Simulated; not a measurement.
GaSe in space group P6_3mc (No. 186; Pearson symbol hP16), the unnamed program at the LDA level (PAW), all energies at zero smearing, with the estimated change up to a 700 eV cutoff added, with one set of potentials and settings (totals compare only within such a set). Cell of 16 atoms (8 Ga, 8 Se): -72730.663 eV.

```csv
element,reference phase,E (eV/atom)
Ga,"Cmce, 4 atoms in the cell",-3706.9815
Se,"P3_121, 3 atoms in the cell",-5383.2604
```

Formation energy per atom, worked out: (-72730.663 − 8×(-3706.9815) − 8×(-5383.2604))/16 = -0.545 eV/atom (-53 kJ per mol of atoms), at 0 K, without zero-point energy or fitted corrections.

The first step of the workflow began from a Materials Project structure, measured or hypothetical; the Crystallography Open Database files this formula in space group No. 186, but the cells were not matched. It is not the phase usual at ambient conditions (space group No. 194). The cell was relaxed with LDA under the symmetry of its start; whether a distortion lowers the energy is not shown. A crystal of weakly bound layers computed without a dispersion correction: the cell and the soft elastic constants depend strongly on that. The references are the lowest solids computed at this level, not always the standard phases.

Potentials: the later of the program's two PAW sets.
